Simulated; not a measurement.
TaAs₄Si₂:
```xyz
7
Lattice="3.6872 0.0000 0.0000 -1.8436 3.1933 0.0000 0.0000 0.0000 46.0000" Properties=species:S:1:pos:R:3 pbc="T T F"
As     0.0000     2.1288    18.0343
Si     1.8436     1.0644    19.1173
As     1.8436     1.0644    21.4672
Ta     0.0000     0.0000    23.0000
As     1.8436     1.0644    24.5328
Si     1.8436     1.0644    26.8827
As     0.0000     2.1288    27.9657
```
Free-standing layer in the xy plane with vacuum along z and no interaction between images.

In-plane strain on the PBE-relaxed layer, atoms relaxed; PBE (plane waves, PAW). Strained cells keep their symmetry and size, so buckling under compression is not allowed; words on stability below refer to the unstrained layer.

```csv
strain x / y (%),ΔE (meV/atom),tension xx (N/m),tension yy (N/m),thickness (Å),work function (eV)
-4 / -4,39.2,-9.67,-9.67,10.15,4.71
-2 / -2,9.6,-4.76,-4.76,10.03,4.77
-1 / 0,0.9,-1.81,-0.45,9.95,4.82
0 / 0,0.0,0.00,0.00,9.93,4.84
1 / 0,0.9,1.71,0.46,9.91,4.85
2 / 2,9.0,4.14,4.14,9.84,4.89
4 / 4,34.9,7.72,7.72,9.77,4.96
```

Space group P-6m2 (MA2Z4 (prismatic core, outer Z over the empty site)-type). The layer was typed in or built on a layer type; whether it exists free-standing was not checked. The PBE relaxation kept the symmetry of its start; its stability against distortions is not shown here. The workflow began spin-polarised and lost its moments. The cell computed holds one magnetic atom, so no antiferromagnetic order was within reach. Spin–orbit coupling is left out wherever it is not named.

Potentials: the later of the program's two PAW sets.
